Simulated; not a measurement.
GaN in space group P4_2/mnm (No. 136; Ga on 4g, N on 4f) at seven volumes, the unnamed program at the PBEsol level (PAW), shape and atoms relaxed at each. One row is withheld.

```json
[
 {"V (Å³/atom)": "10.836", "P (GPa)": "19.91", "gap on the k-mesh (eV)": "2.41"},
 {"V (Å³/atom)": "11.194", "P (GPa)": "12.25", "gap on the k-mesh (eV)": "2.23"},
 {"V (Å³/atom)": "11.551", "P (GPa)": "?", "gap on the k-mesh (eV)": "?"},
 {"V (Å³/atom)": "11.908", "P (GPa)": "0.00", "gap on the k-mesh (eV)": "1.88"},
 {"V (Å³/atom)": "12.265", "P (GPa)": "-4.84", "gap on the k-mesh (eV)": "1.71"},
 {"V (Å³/atom)": "12.623", "P (GPa)": "-8.98", "gap on the k-mesh (eV)": "1.54"},
 {"V (Å³/atom)": "12.980", "P (GPa)": "-12.50", "gap on the k-mesh (eV)": "1.38"}
]
```

Fit the shown pressures and predict the withheld one.

Third-order Birch–Murnaghan: P = (3/2)B₀(x^(7/2) − x^(5/2))[1 + (3/4)(B′ − 4)(x − 1)] with x = (V₀/V)^(2/3). Least squares on the six rows gives V₀ = 11.908 Å³/atom, B₀ = 173.6 GPa, B′ = 4.14. At V = 11.551, x = 1.0205 and P = 5.63 GPa. The run itself gave 5.65 GPa.

Do the same for the gap.

A parabola in y = ln(V/V₀) gives E_g = 1.88 + (-5.7)y + (-1)y² eV; at y = -0.0304 that is 2.05 eV. The run gave 2.06 eV.

The start of the workflow was typed in or built on a structure type; neither database checked (COD, Materials Project) lists it. It is not the phase usual at ambient conditions (wurtzite, space group No. 186). Symmetry was held in the PBEsol relaxation; its stability against distortions is not shown here. Scalar-relativistic: spin–orbit coupling is off unless named, which matters more the heavier the elements.

Potentials: the earlier of the program's two PAW sets. The files were generated under PBE; for other functionals the program regenerates the frozen cores, and for LDA and PBEsol the local potential too.
